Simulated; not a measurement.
TlBr (NiAs type, P6_3/mmc) at seven volumes, plane-wave PAW PBE, shape and atoms relaxed at each. One row is withheld.

| V (Å³/atom) | P (GPa) | gap on the k-mesh (eV) |
|---|---|---|
| 35.306 | 1.81 | 1.71 |
| 36.470 | 1.11 | 1.77 |
| 37.634 | 0.51 | 1.85 |
| 38.798 | 0.00 | 1.92 |
| 39.962 | -0.43 | 2.00 |
| 41.126 | ? | ? |
| 42.290 | -1.11 | 2.13 |

Q: Fit the shown pressures and predict the withheld one.

A: P = (3/2)B₀(x^(7/2) − x^(5/2))[1 + (3/4)(B′ − 4)(x − 1)] with x = (V₀/V)^(2/3). Least squares on the six rows gives V₀ = 38.803 Å³/atom, B₀ = 15.6 GPa, B′ = 4.39. At V = 41.126, x = 0.9620 and P = -0.80 GPa. The run itself gave -0.80 GPa.

Q: Do the same for the gap.

A: A parabola in y = ln(V/V₀) gives E_g = 1.92 + (2.4)y + (1)y² eV; at y = 0.0581 that is 2.06 eV. The run gave 2.07 eV.

The cell is a constructed one: a structure type filled with these elements; neither database checked (COD, Materials Project) lists it. COD files the formula under space group No. 221, so this cell is another polymorph or a model. Whether it is the stable phase at ambient conditions was not checked. The PBE relaxation kept the symmetry of its start; whether a distortion lowers the energy is not shown. No dispersion correction was used. Spin–orbit coupling is left out wherever it is not named.

Potentials: the later of the program's two PAW sets.
